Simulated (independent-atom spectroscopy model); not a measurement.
Simulated: angle-resolved photoelectron peak ratio of a uniform film on a substrate, with effective attenuation lengths from TPP-2M inelastic mean free paths (nominal band gaps) corrected for elastic scattering by the single-scattering albedo, Dirac-Hartree-Slater cross sections, magic-angle geometry in the dipole approximation. Angles are from the surface normal. Film NbN (7.95 g/cm³) on Al₂O₃ (3.95 g/cm³), photon energy 1253.6 eV, peaks Nb 3d5/2 (film) and O 1s (substrate).

Attenuation lengths: 1.41 nm for the film peak in the film, 1.03 nm for the substrate peak in the film and 1.62 nm in the substrate.

Question: The model is R = R∞·[1 − exp(−d/(L_f cos θ))]/exp(−d/(L_s cos θ)), with L_f and L_s the lengths of the film and substrate peaks in the film, and R∞ = 0.9662 the ratio of the two bulk signals. How thick is the film?

```tsv
emission angle (°)	film/substrate ratio
0	0.946
10	0.968
20	1.04
30	1.19
40	1.45
45	1.67
50	1.99
55	2.47
```

Answer: d = 0.82 nm. At normal emission 1 − exp(−d/L_f) = 0.442 and exp(−d/L_s) = 0.451, which gives R ≈ 0.946.
